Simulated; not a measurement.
Question: Name crystals whose computed values (the unnamed program at the PBEsol level (PAW)) fall in these windows: HSE06 gap (eV) 1.4 to 1.8; B₀ by P(V) fit (GPa) 22 to 30; Θ_D (K) 200 to 270.

Answer: 

| crystal | HSE06 gap (eV) | B₀ by P(V) fit (GPa) | Θ_D (K) |
|---|---|---|---|
| InS, Pnnm (In on 4g, S on 4g) | 1.60 | 25.2 | 228 |
Others may fit too.

Standing as an ambient phase not checked: InS, Pnnm (In on 4g, S on 4g). The cell was relaxed under the symmetry of its start. Spin–orbit coupling is left out wherever it is not named.

Potentials: the later of the program's two PAW sets.
